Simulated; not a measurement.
ReTe₂ (R-3m), relaxed with PBE+D3(BJ) (plane waves, PAW): a = 3.3857 Å, b = 3.3857 Å, c = 20.7160 Å, α = 90.00°, β = 90.00°, γ = 120.00°.

```
Property              Result
--------------------  ------
ΔH_f (eV/atom)          0.29
B₀ by P(V) fit (GPa)    54.9
```

Task: The same phase is relaxed and computed with LDA in the same code. What are the cell and these values now?

Result: a = 3.3587 Å, b = 3.3587 Å, c = 20.8617 Å, α = 90.00°, β = 90.00°, γ = 120.00°.

* **ΔH_f (eV/atom)**: 0.28
* **B₀ by P(V) fit (GPa)**: 48.8

Constructed cells (a structure type filled with these elements, in neither database checked): ReTe2, R-3m (Re on 3a, Te on 6c). Weakly bound layers, chains or molecules computed without a dispersion correction, so cells and soft constants are ill determined: ReTe2, R-3m (Re on 3a, Te on 6c) with LDA. All cells were relaxed under the symmetry of their starts (and spin orders); stability against distortions was not tested throughout. Rows with no word on spin ran without spin polarisation. Spin–orbit coupling is left out wherever it is not named.

Potentials: the earlier of the program's two PAW sets. The files were generated under PBE; for other functionals the program regenerates the frozen cores, and for LDA and PBEsol the local potential too.

The program is a plane-wave DFT code.

Formation energies count from the lowest solids of the elements computed at the same level, not from gases.
